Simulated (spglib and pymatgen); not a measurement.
**InP: one structure**

An unreduced description of a crystal follows.

```
InP
1.0
   -2.08405     3.60969     6.83999
    4.16811     0.00000     0.00000
    4.16811     0.00000    -6.83999
In P
2 2
Cartesian
  1.57436   1.82062   3.41835
  3.65843   0.61740  -0.00164
  3.65843   0.61740  -4.27937
  5.74247   1.82062  -0.85938
```

Question: Reduce this cell to its standard setting and name the space group.

Answer: Hexagonal, point group 6mm, Pearson symbol hP4, wurtzite structure; the primitive cell holds 4 atoms. Sites, in one of the equivalent choices of origin:

Space group P6₃mc (No. 186); a = 4.168 Å, b = 4.168 Å, c = 6.840 Å, α = 90.00°, β = 90.00°, γ = 120.00°

```json
[
 {"atom": "In", "site": "2b", "symmetry": "3m.", "x": "0.3333", "y": "0.6667", "z": "0.0002"},
 {"atom": "P", "site": "2b", "symmetry": "3m.", "x": "0.3333", "y": "0.6667", "z": "0.3748"}
]
```

Structure: Materials Project mp-966800, relaxed with DFT. (spglib and pymatgen; tolerance 0.01 Å.)
